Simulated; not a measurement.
**Te3As2 and its competing phases**

These are results of DFT PBE, scalar-relativistic, plane waves, PAW, not measurements. All cells share a 420 eV cutoff and Γ-centred k meshes spaced at most about 0.3 Å⁻¹ (about 0.25 or finer for metals, 2π included). No spin polarisation.

Energies over the elements count from the elements' standard structures at the same level, with no fitted energy shifts.

Temperature and zero-point effects are left out. No dispersion correction is applied, so the spacing and binding between layers, chains or molecules are poorly described (P6mm, C2/m), and this can change margins and order among such cells. These runs have no spin–orbit coupling, which can matter for Te. The reference forms of As and Te are held partly by dispersion forces, which this level lacks.

The competitors are the elements and 2 reference phases of this chemical system (from databases or known types: Te3As2, TeAs2), relaxed at the same level; other known phases may be missing.

The candidate was reached from: random cell.

```yaml
crystal:
  lattice:
    - [5.32260, 0.00000, 0.00000]
    - [-2.66130, 4.60950, 0.00000]
    - [0.00000, 0.00000, 10.66339]
  atoms:
    - { symbol: Te, position: [0.33333, 0.66667, 0.27354] }
    - { symbol: Te, position: [0.66667, 0.33333, 0.27354] }
    - { symbol: Te, position: [0.00000, 0.00000, 0.18075] }
    - { symbol: As, position: [0.00000, 0.00000, 0.76433] }
    - { symbol: As, position: [0.00000, 0.00000, 0.56599] }
```

Problem. Is it stable, and against what?

Solution. Not the lowest form: another structure of the same formula lies lower. Its formation energy is 0.564 eV/atom. The lowest competing phase at this composition is this:

| phase | space group | source | share of atoms | ΔE_f (eV/atom) |
| --- | --- | --- | --- | --- |
| Te3As2 | C2/m (No. 12) | COD | 1.0000 | -0.016 |

The candidate lies 0.58 eV/atom above this phase. The candidate matches no cell in the subsets of the Crystallography Open Database and the Materials Project at hand. A phase this far over the hull is unlikely to be made. It holds As–As pairs (shortest 2.11 Å).
